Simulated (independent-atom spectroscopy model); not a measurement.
Calculated for a thin film: kinematic factor at the mean atomic weight, Rutherford cross section in the laboratory frame with L'Ecuyer screening, area = atoms × cross section. Energy loss, isotope splitting and nuclear resonances are left out, resolution is ideal, and atoms about as light as the ion give no peak. Conditions: 2 MeV ⁷Li ions, scattering angle 120°.

Question: Which composition gives this spectrum?

| energy (keV) | relative intensity |
| --- | --- |
| 481 | 23.6 |
| 1284 | 100.0 |
| 1675 | 58.0 |

In this model the signal per atom, relative to the largest, is 0.0203 for the peak at 481, 0.191 for the peak at 1284, 1.00 for the peak at 1675.

A. Ti₃Sn₂O₁₀
B. TiSn₉O₂₀
C. TiSn₂O₄
D. Ti₉SnO₂₀

Answer: D. Assignments: 481 O, 1284 Ti, 1675 Sn. Intensity over signal per atom gives O 23.6/0.0203 ≈ 1200, Ti 100.0/0.191 ≈ 520, Sn 58.0/1.00 ≈ 58, in the ratio 20 : 9 : 1.
